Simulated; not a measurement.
CdIn₂S₄:
```
CdIn2S4
1.0
    0.00000     5.37249     5.37249
    5.37249     0.00000     5.37249
    5.37249     5.37249     0.00000
Cd In S
2 4 8
Cartesian
  5.37249   5.37249   5.37249
  8.05874   8.05874   8.05874
  1.34312   1.34312   1.34312
  1.34312   4.02937   4.02937
  4.02937   4.02937   1.34312
  4.02937   1.34312   4.02937
  9.49839   9.49839   9.49839
  3.93284   6.81214   6.81214
  6.61909   6.61909   9.49839
  6.81214   3.93284   6.81214
  9.49839   6.61909   6.61909
  3.93284   3.93284   3.93284
  6.61909   9.49839   6.61909
  6.81214   6.81214   3.93284
```

This is the LDA-relaxed structure.

Q: All from LDA (plane waves, PAW), unless another level is named. Give the smallest direct gap on the standard path.

A: 1.33 eV.

Q: Predict the formation energy from the elements (no fitted shifts).

A: -648 meV/atom.

Q: Next, the band gap?

A: 1.19 eV (indirect).

Q: And the valence-band maximum?

A: on the K–Γ line, 22 % of the way from K.

Space group Fd-3m (spinel). The cell was relaxed with LDA under the symmetry of its start. The references are the lowest solids computed at this level, not always the standard phases. Scalar-relativistic: spin–orbit coupling is off unless named, which matters more the heavier the elements.

Potentials: the later of the program's two PAW sets.
